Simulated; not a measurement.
La$_{3}$In:
```
La3In
1.0
    5.07761     0.00000     0.00000
    0.00000     5.07761     0.00000
    0.00000     0.00000     5.07761
La In
3 1
Direct
  0.50000   0.50000   0.00000
  0.00000   0.50000   0.50000
  0.50000   0.00000   0.50000
  0.00000   0.00000   0.00000
```

Relaxed with PBE. Special points in fractions of this cell's reciprocal vectors: Γ (0.000, 0.000, 0.000); X (0.000, 0.500, 0.000); M (0.500, 0.500, 0.000); R (0.500, 0.500, 0.500).

Question: List the band energies nearest the Fermi level at these points for PBE in a plane-wave PAW code.

Answer: In eV from the Fermi level; about four levels below and three above (degenerate sets whole), none deeper than 8.9 eV; points with the same levels are listed once.

```tsv
k	below	above
Γ	-0.90 -0.90 -0.85 -0.85 -0.85	0.78 0.78 0.78
X	-1.22 -0.73 -0.73 -0.56	0.59 1.00 1.08
M	-1.37 -1.37 -0.03 -0.03	0.23 0.64 1.02 1.02
R	-5.33 -1.11 -1.11 -1.11	0.25 0.25 0.25
```

Space group Pm-3m (Cu3Au type). The workflow started from a Materials Project entry (that database holds measured and hypothetical structures alike); the Crystallography Open Database files this formula in space group No. 221, but the cells were not matched. Its standing as an ambient phase is unchecked. The PBE relaxation kept the symmetry of its start; whether a distortion lowers the energy is not shown. Spin–orbit coupling is left out wherever it is not named.

Potentials: the earlier of the program's two PAW sets.
